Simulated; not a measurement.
# Two-dimensional Ti2NTe2, first-principles data

Ti₂NTe₂:
```yaml
crystal:
  lattice:
    - [3.30279, 0.00000, 0.00000]
    - [-1.65140, 2.86030, 0.00000]
    - [0.00000, 0.00000, 39.00000]
  atoms:
    - { symbol: Te, position: [0.33333, 0.66667, 0.42126] }
    - { symbol: Ti, position: [0.66667, 0.33333, 0.47389] }
    - { symbol: N, position: [0.00000, 0.00000, 0.50000] }
    - { symbol: Ti, position: [0.33333, 0.66667, 0.52611] }
    - { symbol: Te, position: [0.66667, 0.33333, 0.57874] }
```
The layer is periodic in x and y and isolated along z.

Method: r²SCAN+D4 (plane waves, PAW). Lattice and atoms are relaxed at this level; other levels are named.

**Structure**

- In-plane lattice: a = 3.303 Å
- Distance between the outermost nuclei: 6.14 Å

**Electronic structure**

- Electronic character: metallic
- Work function: 4.51 eV
- Gap with spin–orbit coupling: none

**Charges**

- Bader charges = Te -0.56, Ti +1.52, N -1.91 e

Space group P-3m1 (M2XT2 MXene (fcc sites)-type). The layer was typed in or built on a layer type; whether it exists free-standing was not checked. The cell was relaxed with r²SCAN+D4 under the symmetry of its start; whether a distortion lowers the energy is not shown. The workflow began spin-polarised and lost its moments. Scalar-relativistic: spin–orbit coupling is off unless named, which matters more the heavier the elements.

Potentials: the later of the program's two PAW sets.
